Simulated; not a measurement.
LaBi:
```yaml
crystal:
  lattice:
    - [0.00000, 3.33032, 3.33032]
    - [3.33032, 0.00000, 3.33032]
    - [3.33032, 3.33032, 0.00000]
  atoms:
    - { symbol: La, position: [0.50000, 0.50000, 0.50000] }
    - { symbol: Bi, position: [0.00000, 0.00000, 0.00000] }
```

Relaxed with PBE. Special points in fractions of this cell's reciprocal vectors: Γ (0.000, 0.000, 0.000); X (0.500, 0.000, 0.500); U (0.625, 0.250, 0.625); K (0.375, 0.375, 0.750); L (0.500, 0.500, 0.500); W (0.500, 0.250, 0.750).

### Question
List the band energies nearest the Fermi level at these points for PBE (plane waves, PAW).

### Answer
In eV from the Fermi level; about four levels below and three above (degenerate sets whole), none deeper than 8.9 eV; points with the same levels are listed once.

| k | below | above |
|---|---|---|
| Γ | – | 0.18 0.18 0.18 |
| X | -1.65 -0.35 -0.35 -0.21 | 1.73 1.76 1.80 1.80 |
| U | -1.88 -1.59 -1.02 | 0.92 1.71 1.72 |
| L | -3.22 -1.61 -1.61 | 1.53 1.71 1.71 |
| W | -1.76 -1.47 -1.47 | 1.47 1.47 1.77 1.77 |

Space group Fm-3m (rock salt). The first step of the workflow began from a Materials Project structure, measured or hypothetical; the Crystallography Open Database files this formula in space group No. 225, but the cells were not matched. Whether it is the stable phase at ambient conditions was not checked. The PBE relaxation kept the symmetry of its start; its stability against distortions is not shown here. Spin–orbit coupling is left out wherever it is not named.

Potentials: the later of the program's two PAW sets.
